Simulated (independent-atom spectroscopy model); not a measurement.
Neutron scattering length density of Cs₂CO₃

Material: Cs₂CO₃, density 4.257 g/cm³ (from a DFT-relaxed cell). Computed from tabulated neutron scattering lengths and cross sections; absorption goes as the wavelength, and magnetic scattering is left out.

Wavelength 0.5 Å.

```
Scattering length density                                : 2.75 × 10⁻⁶ Å⁻²
Critical q                                               : 0.0117 Å⁻¹
Absorption coefficient                                   : 0.127 cm⁻¹
Incoherent coefficient                                   : 0.00331 cm⁻¹
N × coherent cross section (no crystal structure)        : 0.202 cm⁻¹
1/e length, absorption and incoherent                    : 76.8 mm
X-ray scattering length density at Cu Kα (rₑNΣf₁, Henke) : 30.8 × 10⁻⁶ Å⁻²
```
